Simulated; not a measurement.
Relaxed polymorphs of Se. Computed with r2SCAN (plane waves to 500 eV, PAW, scalar-relativistic). One row is withheld; estimate it from its structure type, its coordination and the trend of the others.

| structure | coordination | E − E(first row) (eV/atom) | V (Å³/atom) | gap (eV, no SOC) |
|---|---|---|---|---|
| P3₁21, hP3, AFLOW prototype A_hP3_152_a (A8, as in Se) | – | 0.000 | 29.27 | 1.33 |
| P4/nmm, tP4 | – | 0.25 | 27.34 | 0.00 |
| P6₃/mmc, hP2 | – | 0.46 | 22.09 | 0.00 |
| Pbam, oP4 | – | 0.17 | 26.25 | 0.00 |
| P6₃/mmc, hP4 | – | 0.38 | 22.22 | 0.00 |
| Fd-3m, cF8, diamond type | Se 4 (tetrahedral) | ___ | ___ | ___ |

Question: Complete the blanks.

Answer: 
- Fd-3m, cF8, diamond type, E − E(first row) (eV/atom): 0.67
- Fd-3m, cF8, diamond type, V (Å³/atom): 31.10
- Fd-3m, cF8, diamond type, gap (eV, no SOC): 0.00

The withheld cell: Fd-3m, origin choice 1 (No. 227), cF8, diamond type; a = 6.2893 Å, b = 6.2893 Å, c = 6.2893 Å, α = 90.00°, β = 90.00°, γ = 90.00°; Se 8b (0.500, 0.500, 0.500). Coordination numbers (neighbours up to the widest gap in distance over summed covalent radii, below 1.35; n+m marks a second, longer set).

Probably no minimum, since a slightly shaken restart fell lower: P6₃/mmc, hP4 (by 0.27 eV/atom, to Ama2).  4 generated cells of layers, chains or molecules, poorly bound without dispersion, are left out. Each run could gain symmetry but not lose that of its start, so entries can be saddle points. From databases, or of a type measured for this composition: P3₁21, hP3, AFLOW prototype A_hP3_152_a (A8, as in Se); the others are generated cells (placed on structure types, drawn at random, substituted or restacked) that were not matched to a known phase here. Static energies at zero pressure. No spin polarisation in the result. No dispersion correction is included, so spacings between layers, chains or molecules are soft and tend to come out too large.
